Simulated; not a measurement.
CuF2:
```xyz
6
Lattice="-0.8417 0.0000 -4.6591 0.0000 -4.6121 0.0000 -3.4828 0.0000 0.0000" Properties=species:S:1:pos:R:3 pbc="T T T"
Cu    -0.4209    -2.3061    -2.3296
Cu    -1.7414     0.0000     0.0000
F     -0.3746    -3.6728    -0.9780
F     -3.9499    -0.9394    -3.6811
F     -1.7876    -1.3667    -1.3515
F     -2.5369    -3.2454    -3.3076
```
The run is spin-polarised; directions of the spins, atom by atom: ↑ ↓ 0 0 0 0.

x, y and z are the axes in which the lattice vectors are written.

Question: Give the high-frequency dielectric tensor and the Born effective charge tensors of the independent atoms from DFPT, DFT-PBE with PAW potentials.

Answer: 
ε∞:
```
 4.50   0.00  -1.72
 0.00   6.33   0.00
-1.72   0.00   6.35
```
Z* of atom 1 (Cu), rows: field, columns: displacement, in e:
```
 1.81  -0.12  -0.36
-0.40   2.14  -0.27
-0.39  -0.31   2.18
```
Z* of atom 3 (F), rows: field, columns: displacement, in e:
```
-0.90  -0.19   0.18
-0.16  -1.07   0.60
 0.19   0.60  -1.09
```

Space group P2_1/c. The workflow started from a Materials Project entry (that database holds measured and hypothetical structures alike); the Crystallography Open Database files this formula in space group No. 14, but the cells were not matched. Whether it is the stable phase at ambient conditions was not checked. Symmetry was held in the PBE relaxation, as lowered by the spin order; its stability against distortions is not shown here. Spin order of the final state: antiferromagnetic, chosen from 5 collinear starts compared on coarse meshes (ties went to the first, and starts can fall back to one state), not a proven ground state. No Hubbard U is applied.

Potentials: the later of the program's two PAW sets.
